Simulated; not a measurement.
# Notes on FeSe2

```xyz
6
Lattice="3.6125 0.0000 0.0000 0.0000 5.0119 0.0000 0.0000 0.0000 5.8754" Properties=species:S:1:pos:R:3 pbc="T T T"
Fe    0.0000    0.0000    0.0000
Fe    1.8062    2.5059    2.9377
Se    0.0000    1.1026    2.1151
Se    1.8062    1.4033    5.0528
Se    0.0000    3.9093    3.7602
Se    1.8062    3.6086    0.8225
```

Level: r2SCAN, no spin polarisation; 500 eV; 9×7×6 Γ-centred mesh; fermi-dirac occupations (width 0.1 eV); the program, fixed geometry.

- Electronic structure: The gap is 0.47 eV, indirect (the least direct gap found is 0.80 eV).
- Charges: Bader charges in e: Fe +0.68, Se -0.34. In the mean Fe gives up most and Se takes most.
- Contacts: Fe–Se at 2.39 Å: least valence density 0.48 e/Å³ and ELF 0.28 there. Se–Se at 2.75 Å: least valence density 0.36 e/Å³ and ELF 0.61 there. These are pseudo-fields; inside the PAW spheres they differ from the all-electron ones.
- Band edges: Within 0.7 eV of the edges, the states project mainly on Fe d (84 %) and Se p (14 %) below the gap and on Fe d (47 %) and Se p (45 %) above it.

Origin: a known structure type with other elements, at an estimated volume, so it need not be a known compound. Caveats: no spin polarisation, so a magnetic state may lie lower.

Run time: the run behind this (6 atoms in its input) needed 2.9 min of wall time on one thread (processor not recorded). The program was a development build.
